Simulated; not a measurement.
# How far is this Mg3CdSe4 from the hull?

Method: DFT PBE, scalar-relativistic, plane waves, PAW. Settings: cutoff 420 eV, Γ-centred meshes spaced at most about 0.3 Å⁻¹ (2π included), Gaussian smearing. No spin polarisation.

The zero of energy is the elements' standard structures at the same level; no fitted shifts are applied.

All energies are static (0 K, no zero-point motion). The reference form of Se is held partly by dispersion forces, which this level lacks.

The competitors are the elements and 15 reference phases of this chemical system (from databases or known types, among them CdSe, CdSe2, Mg15Cd, Mg2Cd, Mg3Cd, Mg5Cd, Mg5Se, Mg7Cd), relaxed at the same level; other known phases may be missing.

The candidate was reached from: Mg and Cd ordered on zinc blende sites.

```xyz
8
Lattice="6.0438 0.0000 0.0000 0.0000 6.0438 0.0000 0.0000 0.0000 6.0438" Properties=species:S:1:pos:R:3 pbc="T T T"
Mg    0.0000    3.0219    3.0219
Mg    3.0219    0.0000    3.0219
Mg    3.0219    3.0219    0.0000
Cd    0.0000    0.0000    0.0000
Se    1.5451    1.5451    4.4987
Se    1.5451    4.4987    1.5451
Se    4.4987    1.5451    1.5451
Se    4.4987    4.4987    4.4987
```

The lowest competing mixture at this composition:

| phase | space group | source | share of atoms | ΔE_f (eV/atom) |
| --- | --- | --- | --- | --- |
| CdSe | F-43m (No. 216) | Materials Project | 0.2500 | -0.633 |
| MgSe | P6_3mc (No. 186) | Materials Project | 0.7500 | -1.261 |

Question: What are the hull's energy here, the candidate's formation energy and its margin?

Answer: The hull lies at -1.104 eV/atom, the weighted sum of the last column. The candidate has -1.099 eV/atom, which is level with it within the noise. The candidate matches no cell in the subsets of the Crystallography Open Database and the Materials Project at hand. Checks: no imaginary mode at Γ (other wave vectors untested).
